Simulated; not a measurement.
KNbO$_{3}$ (cubic perovskite)

```
KNbO3
1.0
    4.02662     0.00000     0.00000
    0.00000     4.02662     0.00000
    0.00000     0.00000     4.02662
K Nb O
1 1 3
Cartesian
  0.00000   0.00000   0.00000
  2.01331   2.01331   2.01331
  0.00000   2.01331   2.01331
  2.01331   2.01331   0.00000
  2.01331   0.00000   2.01331
```

The slice is a {110} plane (indices of the conventional cell) through the point (0.500, 0.500, 0.500) (fractional), spanned by u = [100] and v = [011] in vectors of this cell: u (4.03 Å) and v (5.69 Å, at 90° to u). It covers one period; positions are fractions (u, v).

Computed with PBE (plane waves to 420 eV, PAW, scalar-relativistic). k mesh 8×8×8. These are valence fields of a PAW run, semicore shells included where kept as valence: close to a nucleus they are smooth pseudo fields. KNbO3 is run without spin polarisation. KNbO3 was relaxed with its symmetry unable to fall. The PAW data are the program's earlier set. This is a high-temperature form of KNbO3.

Question: Around which element is the density of the highest valence band (whole band, smooth part) largest on this plane?

Answer: O. Mean over a disc round each atom, of radius 0.45 times the shortest bond: O 0.103, Nb 0.005, K 0.001 e/Å³.

Question: Around which element is the density of the lowest conduction band (whole band as if filled, smooth part) largest on this plane?

Answer: Nb. Mean over a disc round each atom, of radius 0.45 times the shortest bond: Nb 0.173, O 0.023, K 0.001 e/Å³.

Question: What is the ELF at the density minimum of the shortest Nb–O line in this plane (2.01 Å)?

Answer: 0.25.

Question: Sketch the electrostatic potential energy of an electron, from the cell's mean on this plane as a map.

Answer: 
```
|xxxxxxxxxx000000xxxxxxxxxxxxxxxx000000xxxxxxxx|
|xxxxxxxxxx000000xxxxxxxxxxxxxxxx000000xxxxxxxx|
|xxxxxxxx0000002233xxxxxxxxxxxx3322000000xxxxxx|
|xxxxxx00000000445555xxxxxxxx55554400000000xxxx|
|0000000000003366778888888888887766330000000000|
|0000000000335577888899999999888877553300000000|
|0000112244556677888888888888888877665544221100|
|4455555566777777777777777777777777777766555555|
|7777777777777777666655555555666677777777777777|
|9999888888776655443322111122334455667788888899|
|9999998888775544110000000000001144557788889999|
|99999988776644000000xxxxxxxx000000446677889999|
|999999887755220000xxxxxxxxxxxx0000225577889999|
|9999998866440000xxxxxxxxxxxxxxxx00004466889999|
|9999888866330000xxxxxxxxxxxxxxxx00003366888899|
|99998877663300xxxxxxxxxxxxxxxxxxxx003366778899|
|9999888866330000xxxxxxxxxxxxxxxx00003366888899|
|9999998866440000xxxxxxxxxxxxxxxx00004466889999|
|999999887755220000xxxxxxxxxxxx0000225577889999|
|99999988776644000000xxxxxxxx000000446677889999|
|9999998888775544110000000000001144557788889999|
|9999888888776655443322111122334455667788888899|
|7777777777777777666655555555666677777777777777|
|4455555566777777777777777777777777777766555555|
|0000112244556677888888888888888877665544221100|
|0000000000335577888899999999888877553300000000|
|0000000000003366778888888888887766330000000000|
|xxxxxx00000000445555xxxxxxxx55554400000000xxxx|
|xxxxxxxx0000002233xxxxxxxxxxxx3322000000xxxxxx|
|xxxxxxxxxx000000xxxxxxxxxxxxxxxx000000xxxxxxxx|
|xxxxxxxxxx000000xxxxxxxxxxxxxxxx000000xxxxxxxx|
|xxxxxxxxxx0000xxxxxxxxxxxxxxxxxxxx0000xxxxxxxx|
```
Scale: ten equal steps from 1.00 (start of '0') to 9.22 (end of '9'), in the order '0123456789'. Values: electrostatic potential energy of an electron, from the cell's mean, in eV. The map has 23 points along u (two characters each, u = 0 at the left) and 32 along v (v = 0 in the bottom row). Points within 0.8 Å of a nucleus are blanked (x), as the pseudised field means little there. Values under 1 eV are set to 1. The zero, the cell's mean, hangs on the PAW cores.
